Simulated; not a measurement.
Consider the following.

MnPS₃:
```
MnPS3
1.0
    3.01533     5.22538     0.00000
   -3.01533     5.22538     0.00000
   -1.98883     0.00000     6.50593
Mn P S
2 2 6
Direct
  0.66726   0.66726   0.00000
  0.33274   0.33274   0.00000
  0.05603   0.94397   0.16886
  0.94397   0.05603   0.83114
  0.08203   0.59287   0.24865
  0.91797   0.40713   0.75135
  0.59287   0.08203   0.75135
  0.40713   0.91797   0.24865
  0.24394   0.75606   0.75287
  0.75606   0.24394   0.24713
```
The run is spin-polarised.

This is the r²SCAN+D4-relaxed structure.

All from r²SCAN+D4 in a plane-wave PAW code, unless another level is named. Predict the magnetic order.

antiferromagnetic.

Next, the Bader charges?

Mn +1.27, P +1.32, S -0.87 to -0.86 e.

Space group C2/m. The first step of the workflow began from a Materials Project structure, measured or hypothetical; the Crystallography Open Database copy checked does not list it. Whether it is the stable phase at ambient conditions was not checked. Symmetry was held in the r²SCAN+D4 relaxation, as lowered by the spin order; its stability against distortions is not shown here. The final state is antiferromagnetic, chosen from 5 collinear starts compared on coarse meshes (ties went to the first, and starts can fall back to one state), not a proven ground state. Other orbital occupations within this spin state were not tried. No Hubbard U is applied.

Potentials: the later of the program's two PAW sets.
